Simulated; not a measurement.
Input file for the program:

Input:
```yaml
crystal:
  lattice:
    - [0.0, 2.4909814897, 2.4909814897]
    - [2.4909814897, 0.0, 2.4909814897]
    - [2.4909814897, 2.4909814897, 0.0]
  atoms:
    - { symbol: Ru, position: [0.0, 0.0, 0.0] }
    - { symbol: Al, position: [0.5, 0.5, 0.5] }
kpoints:
  mp_grid: { grid: [14, 14, 14] }
  band_path:
    path:
      - [[0.0, 0.0, 0.0], [0.5, 0.0, 0.5], [0.625, 0.25, 0.625]]  # Γ-X-U
      - [[0.375, 0.375, 0.75], [0.0, 0.0, 0.0], [0.5, 0.5, 0.5], [0.5, 0.25, 0.75], [0.5, 0.0, 0.5]]  # K-Γ-L-W-X
    npoints: 18
basis: { xc_grid: 2 }
hamiltonian:
  xc: pbe
  pseudopotentials: { kind: paw }
scf:
  n_extra_bands: 8
  convergence: { dr2_threshold: 0.0000000001 }
  occupations: { method: gaussian, width: 0.1 }
checkpoint: { write: metal.run }
output:
  forces: true
  stress: true
  eigenvalues: true
  cutoff_correction: 700 eV
  dos:
    e_range: [-15.0, 12.0]
    de: 0.05
    nscf_kmesh: { grid: [22, 22, 22] }
    projected: { site_lists: { cell: [Al, Ru] } }
```

Output (shortened):

```
Pseudopotential: Ru, paw, valence charge 16
Pseudopotential: Al, paw, valence charge 3
Functional definition: PBE
Crystal: 2 atoms, lattice volume = 30.913 Å³
Basis set: ecut = 420 eV, 609 PW (Γ), exchange–correlation on 48×48×48 points (8 copies of the dense FFT grid, shifted against one another)
Bands: 18, of which v1, the nominal top of the filled ones, is band 10 counted from 1 (9 counted from 0)
Symmetry: 48 space group operations
Space group: Fm-3m (ITA 225), of the structure as read, at distance tolerance 3.1e-5 Å
k-points: 104 of 2744
SCF iter   1: F=—  HF=-6415.900243 eV  |F-HF|=—  |Δ(HF+E_count)|=         —  Δρ=1.14e-2  dr2=4.12e-2  ethr=1.77e-3  ⟨swp⟩=5.0  Hψ=10210  notcnv=0  defer=5
preconditioner: auto → none
SCF iter   2: F=—  HF=-6415.895705 eV  |F-HF|=—  |Δ(HF+E_count)|=   4.54e-3  Δρ=7.00e-3  dr2=1.79e-2  ethr=2.17e-4  ⟨swp⟩=1.0  Hψ=2704  notcnv=0  defer=22
SCF iter   3: F=—  HF=-6415.892030 eV  |F-HF|=—  |Δ(HF+E_count)|=   3.68e-3  Δρ=8.22e-4  dr2=1.91e-4  ethr=9.44e-5  ⟨swp⟩=2.0  Hψ=2270  notcnv=0  defer=22
SCF iter   4: F=—  HF=-6415.891998 eV  |F-HF|=—  |Δ(HF+E_count)|=   3.14e-5  Δρ=8.98e-5  dr2=6.08e-7  ethr=1.01e-6  ⟨swp⟩=2.0  Hψ=2162  notcnv=0  defer=22
SCF iter   5: F=—  HF=-6415.892014 eV  |F-HF|=—  |Δ(HF+E_count)|=   1.54e-5  Δρ=1.77e-5  dr2=3.51e-8  ethr=3.20e-9  ⟨swp⟩=2.5  Hψ=2443  notcnv=0  defer=22
SCF iter   6: F=—  HF=-6415.892014 eV  |F-HF|=—  |Δ(HF+E_count)|=   1.03e-8  Δρ=1.72e-6  dr2=3.51e-10  ethr=1.85e-10  ⟨swp⟩=2.4  Hψ=2627  notcnv=0  defer=22
SCF iter   7: F=-6415.892014 eV  HF=-6415.892014 eV  |F-HF|=0.00e0  |Δ(HF+E_count)|=  6.00e-11  Δρ=1.34e-7  dr2=2.19e-12  ethr=1.00e-12  ⟨swp⟩=7.5  Hψ=7558  notcnv=0
SCF 1 converged in 7 iterations: F = -6415.892014 eV  dr2 = 2.19e-12
NSCF: frozen V_eff on 110 k-points
NSCF: frozen V_eff on 328 k-points
SCF converged after 7 iterations
Free energy (F): -6415.892014 eV
Harris-Foulkes:  -6415.892014 eV  (|F-HF|=0.00e0)
Internal energy: -6415.879169 eV  (E = F + TS)
E sigma→0 (E₀):  -6415.885591 eV
Entropy (-TS):   -0.012844 eV (-6.422 meV/atom)
Estimated correction to a cutoff of 700 eV: -0.002937 eV
Fermi energy:    13.713589 eV
--- Per-component energies (eV) ---
  E_band       = -164.838806
  E_kinetic    = 542.880963
  E_local      = -1928.790465  (includes V_loc(G=0)·N_el)
  E_nonlocal   = 357.907696
  E_hartree    = 679.942381
  E_xc         = -230.387583
  E_vxc        = -268.172469  (∫ρ·V_xc dr)
  E_paw        = -3930.371176  (= ΣΔE_a)
  E_vpaw       = -228.549155  (= ΣTr[D̂ρ^β])
  E_aug_tail   = -0.000188  (compensation charges beyond the density's cutoff)
  E_ewald      = -1907.060798
  E_smearing   = -0.012844  (= −TS)
  E_closure    = 0.000000  (closes the sum)
  Σ components = -6415.892014   (vs F -6415.892014, Δ=0.00e0)
  [band-id]    e_kinetic+e_local+e_nonlocal+2·e_hartree+e_vxc+e_vpaw+e_augmentation_tail = -164.838857   (vs E_band -164.838806, Δ=-5.02e-5)
--- Forces (eV/Å), atoms counted from 1 ---
  atom   1  Ru     0.00000000     0.00000000     0.00000000
  atom   2  Al     0.00000000     0.00000000     0.00000000
  max |Σ_I F_I| component: 0.0 eV/Å
--- Stress (GPa, compression-positive) ---
        0.004837       0.000000       0.000000
        0.000000       0.004837       0.000000
        0.000000       0.000000       0.004837
  P = ⅓ Tr σ = 0.0048 GPa (0.048 kbar)
--- Band table (eV; the first three rows and the last of 104) ---
  k-point 0: bands = ["-58.0423", "-28.1045", "-28.1045", "-28.1045", "4.7352", "11.7403", "11.7403", "11.7403", "12.0436", "12.0436", "20.2822", "20.2822", "20.2822", "23.7843", "27.0420", "27.0420", "27.0420", "29.5427"]
  k-point 1: bands = ["-58.0421", "-28.1078", "-28.1050", "-28.1050", "4.8391", "11.6724", "11.7696", "11.7696", "12.0139", "12.0139", "19.9649", "20.4189", "20.4189", "23.7571", "26.9042", "26.9042", "26.9193", "29.8253"]
  k-point 2: bands = ["-58.0414", "-28.1172", "-28.1066", "-28.1066", "5.1467", "11.4798", "11.7121", "11.7121", "12.0853", "12.0853", "19.1438", "20.7920", "20.7920", "23.5327", "26.4166", "26.4166", "26.7926", "29.2853"]
  k-point 103: bands = ["-58.0365", "-28.1523", "-28.1442", "-28.1316", "8.5209", "10.5135", "10.7055", "11.4190", "13.8180", "15.0308", "15.0313", "15.5408", "17.0412", "24.8067", "25.9047", "25.9752", "28.2661", "31.0806"]
```

Cost: about 13 core-seconds (a rough figure) on shared cores.

The start of the workflow was typed in or built on a structure type; neither database checked (COD, Materials Project) lists it. COD files the formula under space group No. 221, so this cell is another polymorph or a model. Whether it is the stable phase at ambient conditions was not checked. The PBE relaxation kept the symmetry of its start; its stability against distortions is not shown here. The run is not spin-polarised. Its formation energy is positive at this level, so the cell may be metastable or incomplete. Spin–orbit coupling is left out wherever it is not named.

Potentials: the later of the program's two PAW sets.

The program is a plane-wave DFT code.
